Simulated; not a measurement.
**Property card for MgSe**

MgSe:
```yaml
crystal:
  lattice:
    - [4.22035, 0.00000, 0.00000]
    - [-2.11017, 3.65493, 0.00000]
    - [0.00000, 0.00000, 6.78263]
  atoms:
    - { symbol: Mg, position: [0.66667, 0.33333, 0.49758] }
    - { symbol: Mg, position: [0.33333, 0.66667, 0.99758] }
    - { symbol: Se, position: [0.66667, 0.33333, 0.87742] }
    - { symbol: Se, position: [0.33333, 0.66667, 0.37742] }
```

Space group P6_3mc (No. 186), wurtzite; conventional cell a = b = 4.2203 Å, c = 6.7826 Å, α = β = 90.00°, γ = 120.00°.

Method: plane-wave PAW PBEsol. Geometry: relaxed at this level of theory. Other levels are named where they apply.

Cell and energy:

```yaml
volume_per_atom: 26.16 Å³
density: 3.28 g/cm³
Formation energy from the elements (no fitted shifts): -118 kJ/mol of atoms
```

Electronic structure:

```yaml
band_gap: 2.52 eV (direct)
valence_band_maximum: at Γ
conduction_band_minimum: at Γ
electron_effective_mass: 0.18, 0.19, 0.19 mₑ (principal values)
Electron effective mass with spin–orbit coupling: 0.18, 0.19, 0.19 mₑ (principal values)
hole_effective_mass: 0.18, 3.0, 3.0 mₑ (principal values)
HSE06 gap on the PBEsol cell: 3.64 eV
Gap with spin–orbit coupling: 2.42 eV
```

Mechanics:

```yaml
Bulk modulus (Birch–Murnaghan fit): 474 kbar
Pressure derivative B′: 4.0
Elastic constants (relaxed ions, GPa): C11 = 68.7, C12 = 40.6, C13 = 35.3, C33 = 67.6, C44 = 13.7
mechanical_stability: stable (all eigenvalues of C positive)
hill_bulk_and_shear_moduli: 47.5 and 14.5 GPa
Young's modulus: 39.4 GPa
Poisson's ratio: 0.36
debye_temperature_from_the_elastic_constants: 237 K
Piezoelectric stress constants (proper, relaxed ions, C/m²): e15 = e24 = -0.15, e31 = e32 = -0.20, e33 = 0.49
```

Dielectric response:

```yaml
Electronic dielectric constant ε∞ (DFPT): 4.71 (xx = yy), 4.84 (zz)
Static dielectric constant ε0 (ions relaxed, cell fixed): 7.11 (xx = yy), 7.73 (zz)
Born charges (a third of the trace): Mg +1.91, Se -1.91 e
Largest static χ(2) component: 4.7 pm/V
```

Phonons:

```yaml
Highest zone-centre frequency (without LO–TO term): 288 cm⁻¹
zone_centre_stability: no imaginary mode at Γ
dynamical_stability_on_the_path: stable (no imaginary branch)
zero_point_energy: 34.4 meV/atom
Vibrational entropy at 300 K: 33.6 J/(K·mol of atoms)
```

The first step of the workflow began from a Materials Project structure, measured or hypothetical; the Crystallography Open Database copy checked does not list it. COD files the formula under space group No. 225. Its standing as an ambient phase is unchecked. The cell was relaxed with PBEsol under the symmetry of its start. Signs of piezoelectric constants follow the polarity of the cell as given. The references are the lowest solids computed at this level, not always the standard phases. Scalar-relativistic: spin–orbit coupling is off unless named, which matters more the heavier the elements.

Potentials: the later of the program's two PAW sets.
